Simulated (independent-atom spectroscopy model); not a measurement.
**Ion backscattering of ZnGa₂Te₄**

Material: ZnGa₂Te₄, density 5.508 g/cm³ (from a DFT-relaxed cell). Simulated ion backscattering from a thin film (Rutherford cross sections with L'Ecuyer screening, mean atomic weights, no energy loss or resonances); ideal resolution, and atoms about as light as the ion give no peak.

Input settings:

```yaml
task: "rbs"
elements: ["Zn", "Ga", "Te"]
counts: [1, 2, 4]
density: 5.508   # g/cm^3
ion: "He"
ion_energy: 1.0   # MeV
scattering_angle: 170   # deg
```

Conditions: 1 MeV ⁴He ions, scattering angle 170°.

| energy (keV) | assignment | relative intensity | kinematic factor | cross section (b/sr) |
| --- | --- | --- | --- | --- |
| 784 | Zn | 8.4 | 0.7840 | 4.66 |
| 796 | Ga | 17.9 | 0.7960 | 4.97 |
| 883 | Te | 100.0 | 0.8829 | 13.9 |

Q: How do the shares of the listed intensity compare with the atomic fractions?

A: Te: 79.2 % of the intensity, 57.1 % of the atoms; Ga: 14.2 % of the intensity, 28.6 % of the atoms; Zn: 6.6 % of the intensity, 14.3 % of the atoms. The Rutherford cross section grows roughly as Z².
